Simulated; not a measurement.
MgCl₂ (CdI2 type)

```
MgCl2
1.0
    3.56521     0.00000     0.00000
   -1.78260     3.08756     0.00000
    0.00000     0.00000     5.68922
Mg Cl
1 2
Direct
  0.00000   0.00000   0.00000
  0.33333   0.66667   0.23940
  0.66667   0.33333   0.76060
```

The slice is a (0001) plane (indices of the conventional cell) through the point (0.333, 0.667, 0.239) (fractional), spanned by u = [110] and v = [1 -1 0] in vectors of this cell: u (3.57 Å) and v (6.18 Å, at 90° to u). It covers one period; positions are fractions (u, v).

All values below come from LDA (plane waves to 420 eV, PAW, scalar-relativistic). k mesh 11×11×6. Near the nuclei the fields are pseudised (PAW); where an atom keeps semicore shells as valence, they peak there. MgCl2 was relaxed with its symmetry unable to fall.

### Question
Sketch the electrostatic potential energy of an electron, from the cell's mean on this plane as a map.

### Answer
```
|xxxxxxxx..##%%%%%%##..xxxxxx|
|xxxxxxxx==%%@@@@@@%%==xxxxxx|
|xxxxxx::##@@@@@@@@@@##::xxxx|
|  ..==**%%@@@@@@@@@@%%**==..|
|++++**##%%@@@@@@@@@@%%##**++|
|++++**##%%@@@@@@@@@@%%##**++|
|++++**##################**++|
|==++++****==::  ::==****++++|
|++++++++::xxxxxxxxxx::++++++|
|++**++--xxxxxxxxxxxxxx--++**|
|####++  xxxxxxxxxxxxxx  ++##|
|%%##**  xxxxxxxxxxxxxx  **##|
|%%%%##..xxxxxxxxxxxxxx..##%%|
|@@@@%%==xxxxxxxxxxxxxx==%%@@|
|@@@@@@##::xxxxxxxxxx::##@@@@|
|@@@@@@%%**==..  ..==**%%@@@@|
|@@@@@@%%##**++++++**##%%@@@@|
|@@@@@@%%##**++++++**##%%@@@@|
|##########**++++++**########|
|  ::==****++++==++++****==::|
|xxxxxx::++++++++++++++::xxxx|
|xxxxxxxx--++**++**++--xxxxxx|
|xxxxxxxx  ++######++  xxxxxx|
|xxxxxxxx  **##%%##**  xxxxxx|
```
Scale: ten equal steps from 0.10 (start of ' ') to 7.02 (end of '@'), in the order ' .:-=+*#%@'. Values: electrostatic potential energy of an electron, from the cell's mean, in eV. The map has 14 points along u (two characters each, u = 0 at the left) and 24 along v (v = 0 in the bottom row). Points within 1 Å of a nucleus are blanked (x), as the pseudised field means little there. The zero, the cell's mean, hangs on the PAW cores.
